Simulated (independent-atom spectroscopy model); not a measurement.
PrTlCd: electron backscattering and penetration

Material: PrTlCd, density 9.237 g/cm³ (from a DFT-relaxed cell). Monte Carlo simulation with 6000 electron tracks, free-atom Dirac elastic cross sections and the Joy-Luo stopping power; no straggling, secondaries or channelling.

Beam tilt 70° from the normal.

| beam (keV) | backscatter coefficient | mean exit energy / beam energy | depth holding 99 % of tracks (nm) | median deposition depth (nm) | radius holding 90 % of exits (nm) |
| --- | --- | --- | --- | --- | --- |
| 2 | 0.63 | 0.77 | 34 | 6.3 | 20 |
| 20 | 0.66 | 0.86 | 960 | 240 | 500 |
| 30 | 0.68 | 0.86 | 1800 | 460 | 940 |

Run: 1.1 s of CPU time on 1 thread of Intel(R) Xeon(R) Processor @ 2.60GHz (shared host), peak memory 0.87 GiB.
